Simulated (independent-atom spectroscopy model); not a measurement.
## X-ray reflectivity of TaN / HfO₂ / B₄C / GaN

Model calculation of the specular X-ray reflectivity by Parratt recursion with Névot-Croce roughness and Henke factors; no beam divergence or background; θ is the grazing angle of incidence, not 2θ. Photon energy 8047.8 eV; layers from the top.

| layer | density (g/cm³) | thickness (nm) | roughness of its top (nm) |
| --- | --- | --- | --- |
| TaN | 12.89 | 43.6 | 0.56 |
| HfO₂ | 8.26 | 2.67 | 0.57 |
| B₄C | 2.41 | 1.84 | 0.3 |
| GaN | 6.15 | substrate | 0.57 |

(θ (°), log₁₀ R): (0.070, -0.01), (0.090, -0.01), (0.110, -0.02), (0.130, -0.02), (0.150, -0.02), (0.170, -0.03), (0.190, -0.03), (0.210, -0.03), (0.230, -0.04), (0.250, -0.04), (0.270, -0.05), (0.290, -0.05), (0.310, -0.06), (0.330, -0.07), (0.350, -0.08), (0.370, -0.09), (0.390, -0.11), (0.410, -0.13), (0.430, -0.18), (0.450, -0.29), (0.470, -0.49), (0.490, -0.74), (0.510, -0.84), (0.530, -1.01), (0.550, -1.25), (0.570, -1.12), (0.590, -1.40), (0.610, -1.61), (0.630, -1.39), (0.650, -1.56), (0.670, -1.97), (0.690, -1.73), (0.710, -1.68), (0.730, -2.02), (0.750, -2.19), (0.770, -1.93), (0.790, -1.99), (0.810, -2.34), (0.830, -2.36), (0.850, -2.17), (0.870, -2.28), (0.890, -2.59), (0.910, -2.53), (0.930, -2.38), (0.950, -2.53), (0.970, -2.84), (0.990, -2.70), (1.010, -2.55), (1.030, -2.73), (1.050, -3.13)

The reflectivity stays below one half from 0.47° on. Away from its ends the grid shows 7 minima deeper than 0.02 in log₁₀ R, and log₁₀ R is -3.1 at 1.05°.
